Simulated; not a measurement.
The calculation used an electronic-structure code, DFT PBE, scalar-relativistic, plane waves, PAW. Settings: cutoff 420 eV, Γ-centred meshes spaced at most about 0.3 Å⁻¹, and about 0.25 Å⁻¹ or finer for metals (2π included), Gaussian smearing. Spin is collinear in cells that carry moments; the others ran without spin or lost their moments.

Each guess is relaxed in cell and atoms at zero pressure, on a coarse mesh first where it starts far from rest and then on a converged one. The steps can't lower the symmetry of the start, but it can rise. Energies are static (0 K, no zero-point motion).

Two unrelaxed guesses for Rb₂BN:

Guess 1.

```
CELL_PARAMETERS angstrom
3.89309 0.00000 0.00000
0.00000 4.03224 0.00000
0.00000 0.00000 6.82495
ATOMIC_POSITIONS crystal
Rb 0.00000 0.50000 0.24526
Rb 0.00000 0.50000 0.75474
B 0.50000 0.50000 0.50000
N 0.00000 0.00000 0.00000
```

Guess 2.

```
CELL_PARAMETERS angstrom
5.29615 0.00000 0.00000
-2.64807 4.58660 0.00000
0.00000 0.00000 4.06083
ATOMIC_POSITIONS crystal
Rb 0.33333 0.66667 0.50000
Rb 0.66667 0.33333 0.50000
B 0.00000 0.00000 0.00000
N 0.00000 0.00000 0.50000
```

Question: Do they relax into the same structure? If not, which is lower?

Answer: No. Guess 2 ends lower, by 1.38 eV/atom. Guess 1: Pmmm at 26.8 Å³/atom → Pmmm at 41.1 Å³/atom; Guess 2: P6/mmm at 24.7 Å³/atom → P6/mmm at 21.4 Å³/atom. Counting B or Rb atoms around N (for each partner element, those within 1.25 times its shortest distance or 1.15 times the sum of covalent radii, where it is the nearest in units of that sum or under 1.3; a plus sign parts groups by distance over the sum of covalent radii), the end of guess 1 has N 4 and the end of guess 2 has N 2+6. End of guess 1. Conventional cell: a = 3.954 Å, b = 4.600 Å, c = 9.047 Å. Around Rb lie 2 N at 2.89 Å and 2 B at 3.33 Å; around B lie 4 Rb at 3.33 Å; around N lie 4 Rb at 2.89 Å. End of guess 2. Conventional cell: a = 5.825 Å, c = 2.912 Å. Rb is surrounded by 2 Rb at 2.91 Å, 3 Rb at 3.36 Å, 3 N at 3.36 Å and 6 B at 3.66 Å; B has 2 N at 1.46 Å, 2 B at 2.91 Å and 12 Rb at 3.66 Å; around N lie 2 B at 1.46 Å, 2 N at 2.91 Å and 6 Rb at 3.36 Å.

Ends held by symmetry can be saddle points. Even the lowest of the cells shown lies +0.49 eV/atom against the elements. A magnetic state wasn't ruled out in cells without spin, among them P6/mmm. Another magnetic order may lie lower. Some candidate types were left out of the draw beforehand, so a known form may be missing.
